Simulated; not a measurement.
RaSe (WC-type structure)

Computed with an electronic-structure code (plane waves, PAW, 600 eV cutoff): r²SCAN, scalar-relativistic, no spin polarisation, 6×6×6 k-mesh, Gaussian smearing of 0.05 eV. The datasets are the program's generated set soft_2.

```
CELL_PARAMETERS angstrom
4.64444 0.00000 0.00000
-2.32222 4.02220 0.00000
0.00000 0.00000 4.24499
ATOMIC_POSITIONS crystal
Ra 0.00000 0.00000 0.00000
Se 0.66667 0.33333 0.50000
```

This is a trial structure: the heavier alkaline earths' oxides and chalcogenides take the rock-salt structure.

Elastic constants come from the stress of slightly strained cells with relaxed atoms, in GPa, Voigt order xx, yy, zz, yz, xz, xy in the Cartesian frame of the vectors above.

```
50.5 27.6 15.3  0.0  0.0  0.0
27.6 50.5 15.3  0.0  0.0  0.0
15.3 15.3 87.2  0.0  0.0  0.0
 0.0  0.0  0.0 14.4  0.0  0.0
 0.0  0.0  0.0  0.0 14.4  0.0
 0.0  0.0  0.0  0.0  0.0 11.4
```

Problem. Work out the Voigt, Reuss and Hill moduli.

Solution. Voigt: K = (C11 + C22 + C33 + 2(C12 + C13 + C23))/9 = 34 GPa, G = (C11 + C22 + C33 − C12 − C13 − C23 + 3(C44 + C55 + C66))/15 = 16.7 GPa. Reuss, from the compliances S = C⁻¹: K = 33 GPa, G = 14.5 GPa. Hill means: K = 33 GPa, G = 15.6 GPa.

Problem. And Young's modulus, Poisson's ratio, Pugh's ratio and the anisotropy?

Solution. E = 9KG/(3K + G) = 40 GPa, ν = (3K − 2G)/(6K + 2G) = 0.30, K/G = 2.15 (over the 1.75 that Pugh's rule, made for metals, takes as the line between brittle and ductile), universal anisotropy index 5G_V/G_R + K_V/K_R − 6 = 0.80. The eigenvalues of C are 11.4, 14.4, 14.4, 23, 61, 105 GPa, all positive.

Problem. What sound velocities and Debye temperature follow for a polycrystal?

Solution. With a density of 6.386 g/cm³ (mean mass 152.5 u, 39.65 Å³/atom), K = 33.5 and G = 15.56 GPa from the unrounded constants, v_l = √((K + 4G/3)/ρ) = 2910 m/s and v_t = √(G/ρ) = 1560 m/s. The mean [(1/v_l³ + 2/v_t³)/3]^(−1/3) is 1740 m/s, and θ_D = (ħ/k_B)(6π²/V)^(1/3) v_m ≈ 150 K, with V the volume an atom. This is the low-temperature, elastic estimate.

The equation of state, an independent route, gives B0 = 33 GPa; its match is the Reuss value, 33 GPa, which holds for uniform pressure.

 Spin–orbit coupling, which matters for such heavy elements, is left out.

Wall time of the runs with 2 atoms in the input, where recorded: r2SCAN fixed-volume relaxation (5 runs), 37 to 53 s each; r2SCAN single point, 64 s; r2SCAN elastic-constant run, 6.4 min. They ran on 2 threads (processor not recorded). The times give a sense of scale, and aren't a controlled comparison. The program was a development build.
